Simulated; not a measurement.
A run. Input:

Input:
```yaml
crystal:
  lattice:
    - [1.9330126201, 1.1160253566, 3.1537958183]
    - [-1.9330126201, 1.1160253566, 3.1537958183]
    - [0.0, -2.2320507131, 3.1537958183]
  atoms:
    - { symbol: Mg, position: [0.5, 0.5, 0.5] }
    - { symbol: Se, position: [0.0, 0.0, 0.0] }
kpoints:
  mp_grid: { grid: [7, 7, 7] }
hamiltonian:
  xc: hse06
  pseudopotentials: { kind: paw }
scf:
  occupations: { method: fixed }
checkpoint: { read: static.run }
output: { bader: true, populations: true }
```

Output (shortened):

```
WARN checkpoint.read: basis.xc_grid differs: saved 2, current 1 (points along each axis for each point of the dense box …
WARN checkpoint.read: where the exact-exchange loop starts from the saved orbitals it accepts no state on its first cycle, because this run solves another …
Pseudopotential: Mg, paw, valence charge 10
Pseudopotential: Se, paw, valence charge 16
Functional definition: HSE06
davidson cushion auto → on  (no smearing: the cushion is to keep the highest requested band from converging to the state above it …
Crystal: 2 atoms, lattice volume = 40.822 Å³
Basis set: ecut = 420 eV, 821 PW (Γ)
Bands: 17, of which v1, the nominal top of the filled ones, is band 13 counted from 1 (12 counted from 0)
Symmetry: 12 space group operations
Space group: R-3m (ITA 166), of the structure as read, at distance tolerance 3.4e-5 Å
k-points: 44 of 343
Exchange kernel: α = 0.2500, screened, ω = 0.2079 Å⁻¹, Wigner–Seitz truncation, v(0) = 1046.8900 eV·Å³, q-mesh 7×7×7, nearest image of the exchange supercell L …
Frozen-core exchange: fock
iter 1 solved again at ethr=2.57e-10 eV; its pass at ethr=1.00e-1 eV (dr2=6.68e-8 eV) is discarded
SCF iter   1: F=—  HF=-7397.367534 eV  |F-HF|=—  |Δ(HF+E_count)|=         —  Δρ=1.96e-5  dr2=2.25e-7  ethr=2.57e-10  ⟨swp⟩=4.3  Hψ=3909  notcnv=0
preconditioner: auto → none
iter 2 solved again at ethr=9.69e-12 eV; its pass at ethr=2.57e-10 eV (dr2=2.52e-9 eV) is discarded
SCF iter   2: F=-7397.367534 eV  HF=-7397.367534 eV  |F-HF|=2.02e-9  |Δ(HF+E_count)|=   8.91e-8  Δρ=3.36e-6  dr2=2.29e-8  ethr=9.69e-12  ⟨swp⟩=2.0  Hψ=3917  notcnv=0
SCF 1 converged in 2 iterations: F = -7397.367534 eV  dr2 = 2.29e-8
hybrid outer 1: dexx = +2.519e-8 eV, tail = 1.13e-6 eV
Crystal: 2 atoms, lattice volume = 40.822 Å³
Exchange kernel: α = 0.2500, screened, ω = 0.2079 Å⁻¹, Wigner–Seitz truncation, v(0) = 1046.8900 eV·Å³, q-mesh 7×7×7, nearest image of the exchange supercell L …
Frozen-core exchange: fock
SCF iter   1: F=—  HF=-7397.367551 eV  |F-HF|=—  |Δ(HF+E_count)|=         —  Δρ=1.37e-5  dr2=1.25e-7  ethr=2.18e-8  ⟨swp⟩=2.0  Hψ=1672  notcnv=0
preconditioner: auto → none
iter 2 solved again at ethr=2.70e-12 eV; its pass at ethr=4.77e-10 eV (dr2=7.02e-10 eV) is discarded
SCF iter   2: F=-7397.367551 eV  HF=-7397.367551 eV  |F-HF|=8.63e-10  |Δ(HF+E_count)|=   5.61e-8  Δρ=1.75e-6  dr2=3.84e-9  ethr=2.70e-12  ⟨swp⟩=3.9  Hψ=4244  notcnv=0
SCF 2 converged in 2 iterations: F = -7397.367551 eV  dr2 = 3.84e-9
hybrid outer 2: dexx = +2.116e-8 eV, tail = 9.55e-9 eV, Δε = 1.92e-3 eV (about 2.53e-4 eV left of the loop's levels)
hybrid SCF converged: 2 outer / 4 inner (+0 warm-up), last move |dexx| = 2.12e-8 eV, tail = 9.55e-9 eV
Stability not checked (fock_operator)
Free energy (F): -7397.367551 eV
Frozen-core exchange: fock
Harris-Foulkes:  -7397.367551 eV  (|F-HF|=8.63e-10)
Internal energy: -7397.367551 eV  (E = F + TS)
E sigma→0 (E₀):  -7397.367551 eV
Fermi energy:    7.089467 eV
--- Per-component energies (eV) ---
  E_band       = -786.891632
  E_kinetic    = 196.249682
  E_local      = -3834.138566  (includes V_loc(G=0)·N_el)
  E_nonlocal   = -502.779723
  E_hartree    = 1691.756194
  E_xc         = -108.751818
  E_vxc        = -110.660400  (∫ρ·V_xc dr)
  E_exx        = -119.888221  (= α·E_x^exact, valence–valence)
  E_paw        = -2109.320031  (= ΣΔE_a)
  E_vpaw       = 320.702310  (= ΣTr[D̂ρ^β])
  E_aug_tail   = -0.000605  (compensation charges beyond the density's cutoff)
  E_ewald      = -2609.388603
  E_core_change = -1.105861  (= ΣΔE_core)
  E_smearing   =  0.000000  (= −TS)
  E_closure    =  0.000000  (closes the sum)
  Σ components = -7397.367551   (vs F -7397.367551, Δ=9.09e-13)
  [band-id]    e_kinetic+e_local+e_nonlocal+2·e_hartree+e_vxc+2·e_exx+e_vpaw+e_augmentation_tail = -786.891354   (vs E_band -786.891632, Δ=2.78e-4)
--- Band table (eV; the first three rows and the last of 44) ---
  k-point 0: bands = ["-73.3028", "-42.7463", "-42.7463", "-42.7408", "-42.7408", "-42.7406", "-38.1984", "-38.1982", "-38.1982", "-7.0295", "7.0807", "7.0807", "7.0895", "10.6347", "15.5061"]
  k-point 1: bands = ["-73.3028", "-42.7463", "-42.7463", "-42.7408", "-42.7408", "-42.7405", "-38.1990", "-38.1983", "-38.1982", "-6.8389", "5.5604", "6.9437", "6.9508", "11.7564", "15.1829"]
  k-point 2: bands = ["-73.3027", "-42.7463", "-42.7463", "-42.7407", "-42.7407", "-42.7404", "-38.2007", "-38.1984", "-38.1982", "-6.3493", "3.3730", "6.6708", "6.6765", "12.1125", "14.9605"]
  k-point 43: bands = ["-73.3026", "-42.7463", "-42.7463", "-42.7405", "-42.7405", "-42.7403", "-38.2021", "-38.1990", "-38.1984", "-5.7018", "2.0147", "5.4053", "6.2552", "12.5584", "13.6574"]
  guard bands above this table: 2 of the run's 17 bands. The solve was not asked for them (output.publish_guard_bands: true or output.eigenvalues …
--- Löwdin populations: 2 sites ---
  site symbol       q [e]
     0     Mg      8.5423
     1     Se     17.3147
  spilling = 0.005502 (of n_electrons = 26.000000)
--- Bader charges: 2 sites ---
  site symbol  charge [e]  shift [e]
     0     Mg      1.6763     0.0004
     1     Se     -1.6763     0.0004
  shift: an alarm, by how much a part of what the PAW files miss would move the charge. Where it is large, compare
  with a run on PAW files of another source; a small one proves nothing
  estimated error of the sums over rays = 1.6e-4 e
```

Cost: around 40 core-seconds (rough) on shared cores.

Space group Fm-3m (rock salt). Symmetry was held in the HSE06 relaxation. The volume moved by -30 % from the start of the relaxation. Point labels and valley counts follow the cell and symmetry of the run, lower than the named group. Scalar-relativistic: spin–orbit coupling is off unless named, which matters more the heavier the elements.

Potentials: the later of the program's two PAW sets.

The program is a plane-wave DFT code.
